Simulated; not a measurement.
Molecular dynamics on a 1×1×1 supercell (4 atoms) of CuTaN2 (R-3m), relaxed with r2SCAN. Forces come from PBEsol: a Nosé-Hoover thermostat at fixed volume, 200 K, steps of 1.5 fs. Classical nuclei, no spin polarisation; a few dozen steps show the first response, not equilibrium.

```yaml
crystal:
  lattice:
    - [1.5697417306, 0.9062908107, 5.7952954583]
    - [-1.5697417306, 0.9062908107, 5.7952954583]
    - [0.0, -1.8125816214, 5.7952954583]
  atoms:
    - { symbol: Ta, position: [0.5, 0.5, 0.5] }
    - { symbol: Cu, position: [0.0, 0.0, 0.0] }
    - { symbol: "N", position: [0.1061254963, 0.1061254963, 0.1061254963] }
    - { symbol: "N", position: [0.8938745037, 0.8938745037, 0.8938745037] }
kpoints:
  mp_grid: { grid: [6, 6, 6] }
hamiltonian:
  xc: pbesol
scf:
  occupations: { method: fermi_dirac, width: 0.02 }
md:
  ensemble: nvt_nose_hoover
  temperature: 200
  timestep: 1.5
  n_steps: 40
  initial_velocities: maxwell_boltzmann
  seed: 5346
```

Run as `dft run input.yaml --threads 4 --pin off --max-ram 3686MiB --backend cpu --events-out ev --progress --plain --runs-dir out`.

Problem. What wall time did it need on 4 threads of Arm Neoverse V2, on a shared host, and how much host memory at the peak?

Solution. About 76 s, with a peak of 0.55 GiB.

```tsv
step	t (fs)	T (K)	free energy F from step 0 (meV/atom)	kinetic energy (meV/atom)	largest force (eV/Å)
0	0	200	0.0	19.4	0.15
1	1.5	199	0.1	19.3	0.23
2	3	195	0.4	18.9	0.30
3	4.5	190	0.9	18.4	0.38
4	6	184	1.6	17.8	0.44
5	7.5	176	2.4	17.0	0.50
6	9	168	3.2	16.2	0.55
7	10.5	159	4.0	15.5	0.59
8	12	152	4.7	14.7	0.62
9	13.5	146	5.3	14.1	0.63
10	15	141	5.8	13.6	0.63
11	16.5	137	6.1	13.3	0.61
12	18	135	6.4	13.1	0.58
13	19.5	134	6.5	13.0	0.53
14	21	132	6.6	12.8	0.49
15	22.5	130	6.8	12.6	0.45
16	24	127	7.2	12.3	0.40
17	25.5	122	7.7	11.9	0.37
18	27	115	8.4	11.2	0.45
19	28.5	106	9.2	10.3	0.55
20	30	96	10.3	9.3	0.64
21	31.5	85	11.4	8.2	0.71
22	33	74	12.5	7.1	0.77
23	34.5	63	13.5	6.2	0.81
24	36	55	14.3	5.4	0.83
25	37.5	49	14.9	4.8	0.83
26	39	46	15.2	4.5	0.81
27	40.5	46	15.3	4.5	0.77
28	42	48	15.1	4.7	0.72
29	43.5	52	14.7	5.1	0.69
30	45	58	14.2	5.6	0.65
31	46.5	63	13.7	6.1	0.60
32	48	68	13.2	6.6	0.55
33	49.5	73	12.8	7.1	0.49
34	51	76	12.6	7.4	0.44
35	52.5	78	12.5	7.5	0.41
36	54	78	12.5	7.6	0.44
37	55.5	78	12.6	7.6	0.50
38	57	77	12.7	7.5	0.57
39	58.5	78	12.8	7.5	0.62
40	60	79	12.7	7.7	0.67
```

The temperature starts at 200 K, is lowest at step 27 (46 K, 40.5 fs) and ends at 79 K. The thermostat hasn't had time to restore it. The atoms start on their lattice sites with kinetic energy alone, so much of it first passes into potential energy. 

Positions (Å) and forces (eV/Å) at step 40:
```
Ta  -0.019  -0.024   8.697     0.042  -0.118  -0.446
Cu   0.052   0.111   0.001    -0.069  -0.301  -0.596
N    0.007  -0.111   1.803    -0.009   0.202   0.597
N    0.006  -0.089  15.526     0.036   0.216   0.445
```
